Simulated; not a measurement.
**Formation energy of MoPt2-type RaAl₂**

Method: PBEsol, scalar-relativistic; no spin polarisation; PAW, 600 eV, 10×10×10 k-mesh, Gaussian smearing of 0.05 eV; PAW files: the program's generated set soft_2.

The structure was built from a prototype; whether the compound forms in it isn't claimed.

Symmetry: Immm, No. 71, orthorhombic system. The conventional cell has a = 3.550 Å, b = 5.381 Å, c = 9.441 Å, α = 90.00°, β = 90.00°, γ = 90.00°. Around Ra (site symmetry mmm) lie 10 Al at 3.32 to 3.52 Å and 2 Ra at 3.55 Å. Al (site symmetry mm2) has 1 Al at 2.81 Å as nearest neighbours. (Shells end 15 % past the nearest neighbour.)

The elements were computed in their standard states with the same datasets, cutoff and functional (metals past bismuth relaxed, though not below 94.5 % of their measured volumes, the rest of the way estimated from pressure and bulk modulus). Absolute energies hang on the potentials; compare differences alone.

Energy of the relaxed cell (3 atoms, smearing extrapolated to zero): -16233.359 eV. Elements, in eV/atom: Ra -15185.392, Al -524.545.

**Question.** What is the formation energy?

**Answer.** [-16233.359 − (1 × -15185.392 + 2 × -524.545)] / 3 = 0.37 eV/atom, or 36 kJ per mole of atoms.

The value is for 0 K, without zero-point energy. A positive value means that this structure is unstable even against the elements at this level.

No spin–orbit coupling, a notable omission for heavy elements.

Wall times with 3 atoms in the input, where recorded: PBEsol fixed-volume relaxation (4 runs), 27 to 30 s each; PBEsol single point, 30 s. They ran on 4 threads (processor not recorded). This isn't a like-for-like benchmark. The program was a development build.
